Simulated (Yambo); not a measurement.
Yambo run on Ca3PN (anti-perovskite, space group Pm-3m, No. 221). The wavefunctions come from this Quantum ESPRESSO step (PBEsol, PseudoDojo standard norm-conserving files, scalar-relativistic):

```
&CONTROL
  calculation = 'nscf'
  pseudo_dir = './pseudo'
  outdir = './out'
/
&SYSTEM
  ibrav = 0
  nat = 5
  ntyp = 3
  ecutwfc = 84.0
  ecutrho = 336.0
  occupations = 'fixed'
  force_symmorphic = .true.
  nbnd = 153
/
&ELECTRONS
  conv_thr = 5e-09
  diago_full_acc = .true.
  diago_thr_init = 1e-08
/
ATOMIC_SPECIES
N 14.0070 N.upf
P 30.9738 P.upf
Ca 40.0780 Ca.upf
CELL_PARAMETERS angstrom
  4.711660000000   0.000000000000   0.000000000000
  0.000000000000   4.711660000000   0.000000000000
  0.000000000000   0.000000000000   4.711660000000
ATOMIC_POSITIONS crystal
N   0.500000000000   0.500000000000   0.500000000000
P   0.000000000000   0.000000000000   0.000000000000
Ca   0.500000000000   0.000000000000   0.500000000000
Ca   0.000000000000   0.500000000000   0.500000000000
Ca   0.500000000000   0.500000000000   0.000000000000
K_POINTS automatic
4 4 4 0 0 0
```

Yambo input:

```
rim_cut
gw0
dyson
el_el_corr
HF_and_locXC
ppa
em1d
RandQpts= 1000000
RandGvec= 1 Ry
EXXRLvcs= 84 Ry
VXCRLvcs= 336 Ry
Chimod= "HARTREE"
% BndsRnXp
 1 | 152 |
%
NGsBlkXp= 7 Ry
% LongDrXp
 1.0 | 1.0 | 1.0 |
%
PPAPntXp= 27.2114 eV
% GbndRnge
 1 | 152 |
%
GTermKind= "BG"
DysSolver= "n"
ExtendOut
% QPkrange
 1 | 1 | 20 | 21 |
 3 | 3 | 20 | 21 |
 6 | 6 | 20 | 21 |
 10 | 10 | 20 | 21 |
%
```

k points by index: 1 = Γ, 3 = X, 6 = M, 10 = R.

Resulting energies as the program prints them:

```
#    K-point    Band    Eo [eV]    E [eV]    E-Eo [eV]    Vxc [eV]    Vnlxc [eV]    Sc|Eo [eV]    Sc|E [eV]    dSc/dw|Eo [eV]    Re(Z)    Im(Z)
#
    1    20    0.000000    -0.427954    -0.427954    -14.13306    -16.58572    1.892654    2.024702    -8.394137    0.764243    -0.001627
    1    21    0.760232    1.224750    0.464517    -9.886800    -5.279524    -4.029104    -4.142759    -6.655910    0.803468    -0.001472
    3    20    -0.987907    -1.323686    -0.335779    -15.27349    -18.71468    2.995622    3.105421    -8.894088    0.753660    -0.001754
    3    21    1.882275    2.395776    0.513501    -10.21898    -5.302426    -4.274437    -4.403049    -6.813311    0.799751    -0.001513
    6    20    -1.265247    -1.589143    -0.323896    -15.01929    -18.45334    3.004061    3.110156    -8.908955    0.753349    -0.001814
    6    21    2.783396    3.070038    0.286643    -9.764515    -5.216419    -4.190134    -4.261453    -6.767077    0.800839    -0.001475
    10    20    -1.727491    -2.613201    -0.885710    -10.30644    -12.92614    1.479358    1.733983    -7.821710    0.776730    -0.001658
    10    21    2.453926    3.144731    0.690804    -11.99481    -6.905372    -4.215363    -4.398633    -7.217585    0.790360    -0.001540
```
(The two width columns are left out.) Convergence of these settings isn't established.

Geometry of the Materials Project entry, not relaxed at this level.
